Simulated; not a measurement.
The relaxed structure here is a generated cell of Au: the first start was made by placing the elements on the sites of a structure type, and the end was not matched to a known phase here, so it may be hypothetical. Known forms of Au include space group No. 225.

One stationary structure of Au. These are r2SCAN (plane waves to 500 eV, PAW, scalar-relativistic) values and carry that method's errors.

```
CELL_PARAMETERS angstrom
      2.90891     0.00000     0.00000
     -1.45446     2.51919     0.00000
      0.00000     0.00000     9.58014
ATOMIC_POSITIONS crystal
  Au 0.00000 0.00000 0.50000
  Au 0.00000 0.00000 0.00000
  Au 0.66667 0.33333 0.25000
  Au 0.33333 0.66667 0.75000
```

Question: Determine the symmetry and give the standard cell with its independent sites.

Answer: Space group P6₃/mmc (No. 194); a = b = 2.9089 Å, c = 9.5801 Å, α = β = 90.00°, γ = 120.00°

```csv
atom,site,symmetry,x,y,z
Au,2a,-3m.,0.0000,0.0000,0.0000
Au,2d,-6m2,0.6667,0.3333,0.2500
```

This is the AFLOW prototype A_hP4_194_ac (A3', as in La).

Question: Give the shortest distances between elements (the closest pairs, up to four, under 3.6 Å).

Answer: Au–Au 2.91 Å.

```json
{
 "volume_per_atom": "17.55 Å³",
 "density": "18.64 g/cm³",
 "band_gap": "no gap (metallic)",
 "Density of states at the Fermi level": "about 0.30 states/eV/atom (0.05 eV Fermi–Dirac broadening, 18×18×5 k-mesh)"
}
```

No spin polarisation in the result.

The run could not lose the symmetry of its start: the end is stationary, and may be a saddle point rather than a minimum.
